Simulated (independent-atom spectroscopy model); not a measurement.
Calculated thin-foil intensities (RBEB ionisation, xraylib yields and rates) for an ideal detector. Only a fixed set of main lines is modelled (Kα, Kβ; from Sc Lℓ, Lη, Lα, Lβ1-4,6,15, Lγ1-3; from Gd Mα and Mβ, which are rough), and Siegbahn partners within 80 eV are merged at their weighted mean. Lines under 0.5 % are left out. Conditions: 200 keV beam, spectrum up to 20 keV.

Q: Every element of the compound shows at least one peak. Which elements are present, and in what ratio?

```tsv
energy (keV)	relative intensity
1.405	100.0
1.449	34.2
2.050	33.2
2.127	15.5
2.767	0.81
3.133	21.6
3.317	8.4
3.389	2.1
3.528	2.2
3.718	0.86
6.151	3.5
6.944	81.8
7.058	0.96
7.745	6.8
7.811	35.8
7.909	0.83
7.939	9.3
8.189	13.9
8.266	1.1
9.088	6.3
9.362	2.2
9.412	4.0
9.443	19.2
10.854	1.0
11.071	7.8
11.235	1.2
11.248	3.9
12.942	1.5
```

In this model the signal per atom, relative to the largest, is 0.754 for the peak at 1.405, 1.00 for the peak at 2.050, 0.651 for the peak at 3.133.

A: Er₄CdPt. Assignments: 1.405 Er Mα1,2, 1.449 Er Mβ, 2.050 Pt Mα1,2, 2.127 Pt Mβ, 2.767 Cd Lℓ, 3.133 Cd Lα1,2, 3.317 Cd Lβ1, 3.389 Cd Lβ3,4, 3.528 Cd Lβ2,15, 3.718 Cd Lγ1, 6.151 Er Lℓ, 6.944 Er Lα1,2, 7.058 Er Lη, 7.745 Er Lβ4, 7.811 Er Lβ1, 7.909 Er Lβ6, 7.939 Er Lβ3, 8.189 Er Lβ2,15, 8.266 Pt Lℓ, 9.088 Er Lγ1, 9.362 Pt Lα2, 9.412 Er Lγ2,3, 9.443 Pt Lα1, 10.854 Pt Lβ4, 11.071 Pt Lβ1, 11.235 Pt Lβ3, 11.248 Pt Lβ2,15, 12.942 Pt Lγ1. Intensity over signal per atom gives Er 100.0/0.754 ≈ 130, Pt 33.2/1.00 ≈ 33, Cd 21.6/0.651 ≈ 33, in the ratio 4 : 1 : 1.
